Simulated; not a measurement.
Input file for the program:

Input:
```yaml
crystal:
  lattice:
    - [3.1416879774, 0.0, 0.0]
    - [-1.5708439887, 2.7207815991, 0.0]
    - [0.0, 0.0, 12.4289762527]
  atoms:
    - { symbol: Ge, position: [0.6666666667, 0.3333333333, 0.25] }
    - { symbol: Ge, position: [0.3333333333, 0.6666666667, 0.75] }
    - { symbol: Mo, position: [0.6666666667, 0.3333333333, 0.9103762685] }
    - { symbol: Mo, position: [0.3333333333, 0.6666666667, 0.0896237315] }
    - { symbol: Mo, position: [0.3333333333, 0.6666666667, 0.4103762685] }
    - { symbol: Mo, position: [0.6666666667, 0.3333333333, 0.5896237315] }
    - { symbol: C, position: [0.0, 0.0, 0.0] }
    - { symbol: C, position: [0.0, 0.0, 0.5] }
kpoints:
  mp_grid: { grid: [15, 15, 4] }
  band_path:
    path:
      - [[0.0, 0.0, 0.0], [0.5, 0.0, 0.0], [0.3333333333, 0.3333333333, 0.0], [0.0, 0.0, 0.0], [0.0, 0.0, 0.5], [0.5, 0.0, 0.5], [0.3333333333, 0.3333333333, 0.5], [0.0, 0.0, 0.5]]  # Γ-M-K-Γ-A-L-H-A
      - [[0.5, 0.0, 0.5], [0.5, 0.0, 0.0]]  # L-M
      - [[0.3333333333, 0.3333333333, 0.5], [0.3333333333, 0.3333333333, 0.0]]  # H-K
    npoints: 12
hamiltonian:
  xc: r2scan
  pseudopotentials: { paw: { folder: ./paw }, kind: paw }
scf:
  n_extra_bands: 16
  convergence: { dr2_threshold: 0.0000000001 }
  occupations: { method: gaussian, width: 0.05 }
checkpoint: { write: metal.run }
output:
  forces: true
  stress: true
  eigenvalues: true
  cutoff_correction: 700 eV
  dos:
    e_range: [-15.0, 12.0]
    de: 0.05
    nscf_kmesh: { grid: [23, 23, 5] }
    projected: { site_lists: { cell: [C, Ge, Mo] } }
```

Output (shortened):

```
Pseudopotential: Ge, paw, valence charge 14
Pseudopotential: Mo, paw, valence charge 14
Pseudopotential: C, paw, valence charge 4
Functional definition: r2SCAN
Crystal: 8 atoms, lattice volume = 106.241 Å³
Basis set: ecut = 500 eV, 2697 PW (Γ), exchange–correlation on 96×96×384 points (64 copies of the dense FFT grid, shifted against one another)
Bands: 62, of which v1, the nominal top of the filled ones, is band 46 counted from 1 (45 counted from 0)
Symmetry: 24 space group operations
Space group: P63/mmc (ITA 194), of the structure as read, at distance tolerance 4.7e-5 Å
k-points: 81 of 900
SCF iter   1: F=—  HF=-28987.379274 eV  |F-HF|=—  |Δ(HF+E_count)|=         —  Δρ=1.38e-1  dr2=3.25e1  dr2_τ=1.99e0  ethr=3.10e-3  ⟨swp⟩=5.8  Hψ=17351  notcnv=0  defer=69
preconditioner: auto → Kerker (q_TF=auto, 2.664 Å⁻¹)
SCF iter   2: F=—  HF=-28980.305733 eV  |F-HF|=—  |Δ(HF+E_count)|=    7.07e0  Δρ=4.37e-2  dr2=2.67e0  dr2_τ=6.75e-1  ethr=3.10e-3  ⟨swp⟩=2.8  Hψ=9992  notcnv=0  defer=766
SCF iter   3: F=—  HF=-28980.063556 eV  |F-HF|=—  |Δ(HF+E_count)|=   2.42e-1  Δρ=1.74e-2  dr2=1.79e-1  dr2_τ=1.49e-2  ethr=2.91e-3  ⟨swp⟩=2.4  Hψ=7632  notcnv=0  defer=771
SCF iter   4: F=—  HF=-28980.140751 eV  |F-HF|=—  |Δ(HF+E_count)|=   7.72e-2  Δρ=4.58e-3  dr2=1.48e-2  dr2_τ=6.61e-4  ethr=1.94e-4  ⟨swp⟩=2.2  Hψ=7591  notcnv=0  defer=754
SCF iter   5: F=—  HF=-28980.134142 eV  |F-HF|=—  |Δ(HF+E_count)|=   6.61e-3  Δρ=1.74e-3  dr2=2.73e-3  dr2_τ=1.57e-4  ethr=1.61e-5  ⟨swp⟩=2.1  Hψ=7055  notcnv=0  defer=749
SCF iter   6: F=—  HF=-28980.135822 eV  |F-HF|=—  |Δ(HF+E_count)|=   1.68e-3  Δρ=4.60e-4  dr2=2.50e-4  dr2_τ=1.36e-5  ethr=2.96e-6  ⟨swp⟩=2.7  Hψ=6978  notcnv=0  defer=749
SCF iter   7: F=—  HF=-28980.135885 eV  |F-HF|=—  |Δ(HF+E_count)|=   6.30e-5  Δρ=1.42e-4  dr2=2.79e-5  dr2_τ=5.10e-7  ethr=2.72e-7  ⟨swp⟩=2.0  Hψ=5762  notcnv=0  defer=749
SCF iter   8: F=—  HF=-28980.135897 eV  |F-HF|=—  |Δ(HF+E_count)|=   1.16e-5  Δρ=3.25e-5  dr2=9.96e-7  dr2_τ=8.65e-8  ethr=3.03e-8  ⟨swp⟩=2.0  Hψ=5934  notcnv=0  defer=749
SCF iter  12: F=-28980.135897 eV  HF=-28980.135897 eV  |F-HF|=3.27e-11  |Δ(HF+E_count)|=  3.57e-10  Δρ=1.53e-7  dr2=3.31e-11  dr2_τ=1.06e-12  ethr=1.00e-12  ⟨swp⟩=11.0  Hψ=22114  notcnv=0
SCF 1 converged in 12 iterations: F = -28980.135897 eV  dr2 = 3.31e-11
NSCF: frozen V_eff on 111 k-points
NSCF: frozen V_eff on 168 k-points
SCF converged after 12 iterations
Free energy (F): -28980.135897 eV
Harris-Foulkes:  -28980.135897 eV  (|F-HF|=3.27e-11)
Internal energy: -28980.131056 eV  (E = F + TS)
E sigma→0 (E₀):  -28980.133476 eV
Entropy (-TS):   -0.004841 eV (-0.605 meV/atom)
Estimated correction to a cutoff of 700 eV: -0.010877 eV
Fermi energy:    18.296332 eV
--- Per-component energies (eV) ---
  E_band       = -437.898602
  E_kinetic    = 2048.567733
  E_local      = -6957.276907  (includes V_loc(G=0)·N_el)
  E_nonlocal   = 1076.913987
  E_hartree    = 2913.624627
  E_xc         = -910.225841
  E_vxc        = -1249.373129  (∫ρ·V_xc dr)
  E_paw        = -17167.575194  (= ΣΔE_a)
  E_vpaw       = -1263.324291  (= ΣTr[D̂ρ^β])
  E_aug_tail   = 0.000079  (compensation charges beyond the density's cutoff)
  E_vtau       = 79.344795  (kinetic-family band-sum trace: ∫τ·v_τ [+ j·A + Jᵃ·Aᵃ] dr)
  E_ewald      = -9981.053666
  E_core_change = -3.105873  (= ΣΔE_core)
  E_smearing   = -0.004841  (= −TS)
  E_closure    = 0.000000  (closes the sum)
  Σ components = -28980.135897   (vs F -28980.135897, Δ=0.00e0)
  [band-id]    e_kinetic+e_local+e_nonlocal+2·e_hartree+e_vxc+e_vpaw+e_augmentation_tail+e_vtau = -437.898479   (vs E_band -437.898602, Δ=1.22e-4)
--- Forces (eV/Å), atoms counted from 1 ---
  atom   1  Ge     0.00000000     0.00000000     0.00000000
  atom   2  Ge     0.00000000     0.00000000     0.00000000
  atom   3  Mo     0.00000000     0.00000000    -0.00031098
  atom   4  Mo     0.00000000     0.00000000     0.00031098
  atom   5  Mo     0.00000000     0.00000000    -0.00031098
  atom   6  Mo     0.00000000     0.00000000     0.00031098
  atom   7  C      0.00000000     0.00000000     0.00000000
  atom   8  C      0.00000000     0.00000000     0.00000000
  max |Σ_I F_I| component: 5.55e-17 eV/Å
--- Stress (GPa, compression-positive) ---
        0.004337       0.000000       0.000000
        0.000000       0.004337       0.000000
        0.000000       0.000000       0.005520
  P = ⅓ Tr σ = 0.0047 GPa (0.047 kbar)
--- Band table (eV; the first three rows and the last of 81) ---
  k-point 0: bands = ["-45.3431", "-45.3425", "-45.2316", "-45.2310", "-19.0750", "-19.0574", "-18.5147", "-18.5147", "-18.5141", "-18.5141", "-18.4537", "-18.4341", "-18.4148", "-18.4148", "-18.4143", "-18.4143", "-7.1413", "-7.1413", "-7.1413", "-7.1413", …
  k-point 1: bands = ["-45.3430", "-45.3426", "-45.2315", "-45.2311", "-19.0725", "-19.0601", "-18.5146", "-18.5146", "-18.5142", "-18.5142", "-18.4507", "-18.4369", "-18.4148", "-18.4148", "-18.4143", "-18.4143", "-7.1413", "-7.1413", "-7.1413", "-7.1413", …
  k-point 2: bands = ["-45.3428", "-45.3428", "-45.2313", "-45.2313", "-19.0664", "-19.0664", "-18.5144", "-18.5144", "-18.5144", "-18.5144", "-18.4437", "-18.4437", "-18.4145", "-18.4145", "-18.4145", "-18.4145", "-7.1413", "-7.1413", "-7.1413", "-7.1413", …
  k-point 80: bands = ["-45.2310", "-45.2310", "-45.2306", "-45.2306", "-18.9476", "-18.9476", "-18.9318", "-18.9318", "-18.9295", "-18.9295", "-18.6627", "-18.6627", "-18.5061", "-18.5061", "-18.5002", "-18.5002", "-7.1115", "-7.1115", "-7.1082", "-7.1082", …
```

Cost: about 2.2 core-minutes (a rough figure) on shared cores.

Space group P6_3/mmc. The start of the workflow was typed in or built on a structure type; neither database checked (COD, Materials Project) lists it. Its standing as an ambient phase is unchecked. Symmetry was held in the r²SCAN relaxation; whether a distortion lowers the energy is not shown. The run is not spin-polarised. Spin–orbit coupling is left out wherever it is not named.

Potentials: the earlier of the program's two PAW sets. The files were generated under PBE; for other functionals the program regenerates the frozen cores, and for LDA and PBEsol the local potential too.

The program is a plane-wave DFT code.
